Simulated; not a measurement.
The relaxed structure here is a generated cell of WS2: the first start was made by placing the elements on the sites of a structure type, and the end was not matched to a known phase here, so it may be hypothetical. Known forms of WS2 include space group No. 194.

A relaxed structure of WS₂. Space group Fm-3m (No. 225), fluorite type. Method: PBEsol (plane waves to 420 eV, PAW, scalar-relativistic).

```cif
data_S8W4
_chemical_formula_sum 'S8 W4'
_space_group_name_H-M_alt 'Fm-3m'
_space_group_IT_number 225
_space_group_name_Hall '-F 4 2 3'
_cell_length_a 5.84306
_cell_length_b 5.84306
_cell_length_c 5.84306
_cell_angle_alpha 90.000
_cell_angle_beta 90.000
_cell_angle_gamma 90.000
loop_
_atom_site_label
_atom_site_type_symbol
_atom_site_symmetry_multiplicity
_atom_site_Wyckoff_symbol
_atom_site_fract_x
_atom_site_fract_y
_atom_site_fract_z
_atom_site_occupancy
S1 S 8 c 0.25000 0.25000 0.25000 1
W1 W 4 a 0.00000 0.00000 0.00000 1
```
(The calculation used a cell of 3 atoms; values per cell refer to that cell.)

- Volume per atom: 16.62 Å³
- Density: 8.26 g/cm³
- Band gap: zero (metallic)
- Density of states at the Fermi level: about 0.84 states/eV/atom (0.05 eV Fermi–Dirac broadening, 14×14×14 k-mesh)
- Magnetic moment: net 0.51 μB/atom, ferromagnetic
- Shortest distances: S–W 2.53 Å; S–S 2.92 Å
- k-mesh: 14×14×14

Spin state reached: ferromagnetic (net 0.51 μB/atom); other spin orders were not run from this start.

The run could not lose the symmetry of its start: the end is stationary, and may be a saddle point rather than a minimum.

All atoms sit on sites fixed by symmetry, so only the cell could relax.
